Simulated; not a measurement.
Input:

MnCl2:
```yaml
crystal:
  lattice:
    - [1.83891, 1.06170, 5.86580]
    - [-1.83891, 1.06170, 5.86580]
    - [0.00000, -2.12339, 5.86580]
  atoms:
    - { symbol: Mn, position: [0.00000, 0.00000, 0.00000] }
    - { symbol: Cl, position: [0.74535, 0.74535, 0.74535] }
    - { symbol: Cl, position: [0.25465, 0.25465, 0.25465] }
```
The run is spin-polarised.

This is the r²SCAN+D4-relaxed structure.

Task: All from DFT-r²SCAN+D4 with PAW potentials, unless another level is named. Predict the Bader charges.

Result: Mn +1.43, Cl -0.71 e.

Space group R-3m. The first step of the workflow began from a Materials Project structure, measured or hypothetical; the Crystallography Open Database files this formula in space group No. 166, but the cells were not matched. Whether it is the stable phase at ambient conditions was not checked. Symmetry was held in the r²SCAN+D4 relaxation; its stability against distortions is not shown here. Magnetic state: ferromagnetic, chosen from 4 collinear starts compared on coarse meshes (the three antiferromagnetic ones ended marginally lower, which counted as a tie, and ties went to the first), not a proven ground state. Other orbital occupations within this spin state were not tried. No Hubbard U is applied.

Potentials: the later of the program's two PAW sets.
